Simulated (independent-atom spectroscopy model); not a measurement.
**Data sheet for Nd₂TeO₂ from an independent-atom model**

Density 7.173 g/cm³ (from a cell in the Crystallography Open Database); formula mass 448 g/mol; mass fractions Nd 64.4 %, Te 28.5 %, O 7.1 %.

**Photon attenuation.** Computed as the mass-weighted sum of elemental attenuation coefficients from the Elam tables.

```tsv
hν (keV)	μ/ρ (cm²/g)	half-value layer (mm)	photo (%)	coherent (%)	incoherent (%)
10	191.2	0.00505	98.5	1.5	0.0
17.48	43.57	0.0222	96.2	3.6	0.2
20	30.45	0.0317	95.3	4.4	0.3
26.8	13.89	0.0696	92.7	6.6	0.7
30	10.30	0.0938	91.5	7.6	1.0
40	9.637	0.100	93.6	5.3	1.1
59.54	8.842	0.109	95.6	3.1	1.3
97.7	2.395	0.403	90.4	4.9	4.6
661.7	0.08011	12.1	15.8	4.2	80.1
778	0.07095	13.6	12.4	3.4	84.2
```

**Photoelectron survey.** Simulated without chemical shifts from Dirac-Slater cross sections, dipole angular factors and TPP-2M paths; analyser transmission is flat. The TPP-2M gap parameter is set to 0, which shortens the paths if the solid is an insulator. Listed are full shells bound by more than 14 eV, with kinetic energy above 150 eV and area above 1 % of the strongest (a doublet is listed only if both partners pass the cuts on binding and kinetic energy, and then whole if its stronger partner passes 1 %); Auger lines and the 2s levels of N, O and F are left out, and shallow levels are bands in real solids.

Conditions: photon energy 1486.7 eV, 54.7° between source and analyser.

```
binding energy (eV)  assignment  relative intensity
               21.1       Nd 5p                 4.4
               37.5       Nd 5s                 1.5
               40.4    Te 4d5/2                 6.5
               41.9    Te 4d3/2                 4.5
              103.3       Te 4p                 9.1
              120.5       Nd 4d                47.1
              169.4       Te 4s                 2.6
              224.6    Nd 4p3/2                18.3
              243.3    Nd 4p1/2                 8.6
              319.2       Nd 4s                 7.0
              532.0        O 1s                13.0
              573.0    Te 3d5/2                38.4
              583.4    Te 3d3/2                26.3
              820.8    Te 3p3/2                17.8
              870.8    Te 3p1/2                 8.1
              980.4    Nd 3d5/2               100.0
             1003.3    Nd 3d3/2                67.1
             1006.0       Te 3s                 4.9
```

**X-ray fluorescence.** Simulated primary fluorescence of a thick homogeneous sample (Sherman equation, xraylib cascade cross sections); no secondary enhancement or detector response. Only a fixed set of main lines is modelled (Kα, Kβ; from Sc Lℓ, Lη, Lα, Lβ1-4,6,15, Lγ1-3; from Gd Mα and Mβ, which are rough), and Siegbahn partners within 80 eV are merged at their weighted mean. Lines under 1 keV or 0.3 % are left out.

Conditions: 40 keV photons, incidence 60°, take-off 40° from the surface.

```
energy (keV)  assignment  relative intensity  depth (μm)
       3.768    Te Lα1,2                0.36         1.7
      27.202      Te Kα2                52.9          44
      27.472      Te Kα1               100.0          44
      30.978    Te Kβ1,3                34.7          54
      31.704      Te Kβ2                 7.1          56
```

The depth is the 1/e sampling depth of each line in this geometry.
